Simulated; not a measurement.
## K: Na on the K sites

Computed with DFT PBE, scalar-relativistic, plane waves, PAW. Run with 420 eV cutoff, 8×8×8 k-mesh, Gaussian smearing of 0.10 eV, no spin polarisation.

Starting point, cell and atoms relaxed:

```yaml
crystal:
  lattice:
    - [0.00000, -5.28263, 5.28263]
    - [5.28263, -5.28263, 0.00000]
    - [5.28263, 0.00000, 5.28263]
  atoms:
    - { symbol: K, position: [0.00000, 0.00000, 0.00000] }
    - { symbol: K, position: [0.25000, 0.25000, 0.25000] }
    - { symbol: K, position: [0.50000, 0.50000, 0.50000] }
    - { symbol: K, position: [0.75000, 0.75000, 0.75000] }
```

Na takes some of the 4 K sites (atoms counted from 1 in the order above); cell and atoms are relaxed within the symmetry of each ordered start. A cell counts as relaxed under 0.15 GPa, and some kept their start between the end members' lattices, so volumes are rough. In these cells symmetry holds every atom in place, which can leave the energies too high. The mixing energy is per mixed site over the two end members in this structure and cell, which needn't be the stable phases, so a gain doesn't show that the mixture is stable. These are small ordered cells, not random alloys.

End members: K at 73.71 Å³/atom and Na at 37.08 Å³/atom.

Q: Do K and Na mix with a gain or a cost in energy here?

A: With a cost in all cells computed: 14.6 meV/site at x = 0.250 (sites 2), 15.5 meV/site at x = 0.500 (sites 1 3), 22.3 meV/site at x = 0.500 (sites 1 4), 21.0 meV/site at x = 0.750 (sites 1 3 4).

Cost: 6 runs of about 1.4 core-minutes in all, on Arm Neoverse V1 (shared hosts).